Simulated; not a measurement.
# TbP under compression: one row to predict

The cell was reached from a generator's guess, though it ends in a space group that the part of the Crystallography Open Database at hand lists for this formula.

Method: DFT PBE, scalar-relativistic, plane waves, PAW, and for the lanthanide a 4f-in-core norm-conserving potential. Cutoff 690 eV, Γ-centred 14×14×14 mesh (2-atom cell), Gaussian smearing of 0.10 eV, no spin polarisation.

```cif
data_structure
_symmetry_space_group_name_H-M 'Fm-3m'
_symmetry_Int_Tables_number 225
_cell_length_a 5.6894
_cell_length_b 5.6894
_cell_length_c 5.6894
_cell_angle_alpha 90.000
_cell_angle_beta 90.000
_cell_angle_gamma 90.000
_cell_volume 184.16
loop_
_atom_site_label
_atom_site_type_symbol
_atom_site_symmetry_multiplicity
_atom_site_Wyckoff_symbol
_atom_site_fract_x
_atom_site_fract_y
_atom_site_fract_z
_atom_site_occupancy
Tb1 Tb 4 a 0.00000 0.00000 0.00000 1
P1 P 4 b 0.50000 0.00000 0.00000 1
```

The cell was set to several volumes, with shape and atoms relaxed at each where symmetry leaves them free. Pressure is positive in compression, and energies count from the lowest row. No row has a gap on its mesh.

| row | V (Å³/atom) | P (GPa) | ΔE (meV/atom) |
| --- | --- | --- | --- |
| 1 | 20.257 | 13.76 | 107.1 |
| 2 | 20.948 | 9.52 | 57.2 |
| 3 | 21.639 | ? | ? |
| 4 | 22.329 | 2.73 | 5.8 |
| 5 | 23.020 | 0.00 | 0.0 |
| 6 | 23.710 | -2.36 | 5.2 |
| 7 | 24.401 | -4.40 | 19.9 |
| 8 | 25.322 | -6.69 | 51.9 |

Question: Find B = −V·ΔP/ΔV from rows 4 and 6 and from rows 1 and 2, and from the two its slope B′ and its value B0 at zero pressure.

Answer: Rows 4 and 6 give −(22.329 + 23.710)/2 × (-2.36 − (2.73))/(23.710 − 22.329) = 84.8 GPa at a mean pressure of 0.19 GPa. Rows 1 and 2 give −(20.257 + 20.948)/2 × (9.52 − (13.76))/(20.948 − 20.257) = 126.4 GPa at a mean pressure of 11.64 GPa. So B′ = (126.4 − 84.8)/(11.64 − (0.19)) = 3.63 and B0 = 84.8 − 3.63 × (0.19) = 84.1 GPa. A third-order Birch–Murnaghan fit to all the energies gives B0 = 84.4 GPa and B′ = 3.8.

Question: Estimate the pressure and energy of row 3.

Answer: From row 5, V0 = 23.020 × (1 + (0.00)/84.1) = 23.020 Å³/atom. Murnaghan's form P = (B0/B′)·[(V0/V)^B′ − 1] gives (84.1/3.63) × [(23.020/21.639)^3.63 − 1] = 5.83 GPa; the computed pressure is 5.88 GPa, so the estimate is off by -0.05 GPa. The work of compression from row 4, with the mean of the two pressures, gives ΔE = 5.8 + (5.83 + 2.73)/2 × (22.329 − 21.639)/160.2 × 1000 = 24.2 meV/atom (1 eV/Å³ = 160.2 GPa); the computed value is 24.2 meV/atom.

All volumes keep the k mesh of the relaxed cell. A later test with randomly moved atoms came back to the same energy, though modes that don't fit the test's cell weren't probed.

The lanthanide is trivalent by construction, without f bands, f moments or other valences.

Wall time of the runs with 2 atoms in the input, where recorded: PBE single point (7 runs), 6.1 to 8.2 s each; PBE cell relaxation (2 runs), 9.2 to 43 s each. They ran on one thread of Intel Xeon Platinum 8259CL (Skylake/Cascade Lake). Launch command: `dft run input.yaml --threads 1 --pin off --max-ram 2816MiB --backend cpu --events-out ev --progress --plain --runs-dir out`. Each time covers all that its run computed. The hosts were shared, so the times are rough. The program was a development build.
